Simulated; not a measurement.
**Kick test of a cell of ScW₂**

The cell was found from a proposed guess, not taken from experiment.

These are results of DFT PBE, scalar-relativistic, plane waves, PAW, not measurements. Settings: cutoff 420 eV, Γ-centred mesh 10×10×4 on the computed 6-atom cell, Gaussian smearing of 0.10 eV; no spin polarisation.

The cell below (6 atoms, space group P4/nmm (No. 129)) is relaxed within its symmetry.

```xyz
6
Lattice="3.2058 0.0000 0.0000 0.0000 3.2058 0.0000 0.0000 0.0000 10.8046" Properties=species:S:1:pos:R:3 pbc="T T T"
Sc    0.0000    1.6029    9.4933
Sc    1.6029    0.0000    1.3114
W     0.0000    1.6029    3.0812
W     1.6029    0.0000    4.5742
W     1.6029    0.0000    7.7235
W     0.0000    1.6029    6.2304
```

For the test a repeat of it with 12 atoms (edges 3.21, 6.41, 10.80 Å) was strained at random (σ = 1.5 % a component), the atoms were moved at random (σ = 0.10 Å), and all was relaxed again on a coarse 6×4×2 mesh (in the run’s order of axes) with 0.20 eV smearing, with no symmetry imposed.

These runs have no spin–orbit coupling, which can matter for W.

Task: Is the structure stable against such a distortion?

Result: It returns, within 1 meV/atom of the unmoved cell on that mesh and with the same symmetry when read at 0.1 Å. So it is stable against the distortions that fit this cell and that this random move excites. Modes that don't fit the cell aren't tested.

Wall times, where recorded: PBE single point (12 atoms), 13 s; PBE cell relaxation (2 runs, 6 to 12 atoms), 69 s to 2.8 min each. They ran on one thread of Intel Xeon 6975P-C (Granite Rapids). Launch command: `dft run input.yaml --threads 1 --pin off --max-ram 2560MiB --backend cpu --events-out ev --progress --plain --runs-dir out`. Each time covers all that its run computed. The hosts were shared, and the program was a development build.
